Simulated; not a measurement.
# Computed frozen-phonon scan: hypothetical YSi (rock salt)

Relaxed hypothetical YSi (rock salt):

```yaml
crystal:
  lattice:
    - [0.00000, 5.74332, 5.74332]
    - [2.87166, 2.87166, 5.74332]
    - [2.87166, 2.87166, 0.00000]
  atoms:
    - { symbol: Si, position: [0.00000, 0.00000, 0.00000] }
    - { symbol: Si, position: [0.50000, 0.00000, 0.00000] }
    - { symbol: Y, position: [0.00000, 0.50000, 0.50000] }
    - { symbol: Y, position: [0.50000, 0.50000, 0.50000] }
```

The atoms are displaced by Q × the pattern below (from a DFPT mode at X = (0.5, 0.5, 0.0), largest move 1; Q in Å), at fixed cell. (q is in reciprocal vectors of the primitive cell; the cell shown is doubled to hold the pattern.)

| atom | x | y | z |
|---|---|---|---|
| Si1 | 0.000 | 0.000 | 1.000 |
| Si2 | 0.000 | 0.000 | -1.000 |
| Y3 | 0.000 | 0.000 | 0.978 |
| Y4 | 0.000 | 0.000 | -0.978 |

Level of theory: PBEsol (plane waves to 420 eV, PAW, scalar-relativistic). k mesh 14×14×14 (Γ-centred), Fermi-Dirac smearing 0.05 eV. E stands for the smeared free energy. Stress and pressure are positive under compression. With partly filled bands, energies and forces of such displacements shift with the k mesh and the smearing. YSi is run without spin polarisation. YSi was placed on the rocksalt prototype; in this space group it isn't among the measured cells at hand, so it is a hypothetical phase, unless it forms under other conditions. YSi was relaxed with its symmetry unable to fall. ΔE is measured from the undisplaced structure.

```csv
Q (Å),ΔE (eV/cell),−dE/dQ from forces (eV/Å),P (GPa)
-0.280,0.323,2.066,-0.6
-0.233,0.232,1.840,-0.4
-0.187,0.152,1.555,-0.2
-0.140,0.088,1.217,-0.1
-0.093,0.040,0.836,-0.1
-0.047,0.010,0.426,0.0
0.000,0.000,0.000,0.0
0.047,0.010,-0.426,0.0
0.093,0.040,-0.836,-0.1
0.140,0.088,-1.217,-0.1
0.187,0.152,-1.555,-0.2
0.233,0.232,-1.840,-0.4
0.280,0.323,-2.066,-0.6
```

Key numbers:

| Quantity | Result |
|---|---|
| Energy at Q = 0.280 Å | 323 meV/cell |
| Space group of the distorted cell | P4/nmm (No. 129), lowered from Fm-3m |
| Symmetry of the curve | even: the same for both signs |
| Shape of the curve | a single well with its minimum at or next to zero displacement |
| Harmonic wavenumber from the curvature (finite differences) | 105 cm⁻¹ |

(A displaced cell: forces are minus the slopes of the energy, force constants its curvatures, and phonons follow from these.)
